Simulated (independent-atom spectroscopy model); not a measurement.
X-ray reflectivity of HfO₂ / GaN

Calculated: specular X-ray reflectivity by Parratt recursion with Névot-Croce roughness and Henke factors; no beam divergence or background; θ is the grazing angle of incidence, not 2θ. Photon energy 8047.8 eV; layers from the top.

```
layer  density (g/cm³)  thickness (nm)  roughness of its top (nm)
 HfO₂             9.33            22.2                       0.76
  GaN             6.15       substrate                       0.86
```

(θ (°), log₁₀ R): (0.090, -0.01), (0.130, -0.02), (0.170, -0.03), (0.210, -0.04), (0.250, -0.05), (0.290, -0.07), (0.330, -0.09), (0.370, -0.17), (0.410, -0.51), (0.450, -1.13), (0.490, -1.12), (0.530, -1.53), (0.570, -1.91), (0.610, -1.80), (0.650, -1.92), (0.690, -2.32), (0.730, -2.55), (0.770, -2.43), (0.810, -2.48), (0.850, -2.79), (0.890, -3.11), (0.930, -3.03), (0.970, -2.98), (1.010, -3.16), (1.050, -3.51), (1.090, -3.64), (1.130, -3.52), (1.170, -3.55), (1.210, -3.79), (1.250, -4.11), (1.290, -4.12), (1.330, -4.04), (1.370, -4.13), (1.410, -4.40), (1.450, -4.65), (1.490, -4.61), (1.530, -4.57), (1.570, -4.70), (1.610, -4.98), (1.650, -5.17), (1.690, -5.12), (1.730, -5.12), (1.770, -5.28), (1.810, -5.56), (1.850, -5.70), (1.890, -5.67), (1.930, -5.70), (1.970, -5.88), (2.010, -6.14), (2.050, -6.25), (2.090, -6.24), (2.130, -6.30), (2.170, -6.49), (2.210, -6.73), (2.250, -6.83), (2.290, -6.84), (2.330, -6.92), (2.370, -7.12), (2.410, -7.35), (2.450, -7.44)

The reflectivity stays below one half from 0.41° on. Away from its ends the grid shows 8 minima deeper than 0.02 in log₁₀ R, and log₁₀ R is -7.4 at 2.45°.
